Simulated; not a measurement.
# CaCo2As2 at several levels of theory

One geometry, relaxed with PBE, and single points on it; plane waves with PAW potentials, scalar-relativistic unless the row names spin-orbit coupling. Meshes are on the primitive cell of 5 atoms. Gaps are the least over mesh and band path; pressure is positive in compression. Smearing is Gaussian, 0.10 eV.

```
Ca Co As
1.0
    -2.00751    2.00751    5.12834
     2.00751   -2.00751    5.12834
     2.00751    2.00751   -5.12834
Ca Co As
1 2 2
Direct
  0.00000 0.00000 0.00000
  0.75000 0.25000 0.50000
  0.25000 0.75000 0.50000
  0.36498 0.36498 0.00000
  0.63502 0.63502 0.00000
```

| level | cutoff (eV) | k mesh | gap (eV) | pressure (GPa) | largest moment (μB) | rough cost with bands (core-min) |
| --- | --- | --- | --- | --- | --- | --- |
| PBE | 420 | 12×12×12 | 0 | 0.0 | 0.66 | 6 |

Q: What do r2SCAN, LDA give on the same cell?

A:
```csv
level,cutoff (eV),k mesh,gap (eV),pressure (GPa),largest moment (μB),rough cost with bands (core-min)
r2SCAN,500,12×12×12,0,-2.5,0.86,13
LDA,420,12×12×12,0,-8.7,0.62,7
```

The state reached may not be the lowest one.

Hardware for the timed runs behind this: 2 threads of Arm Neoverse V1. The hosts were shared with other jobs. The program was a development build.
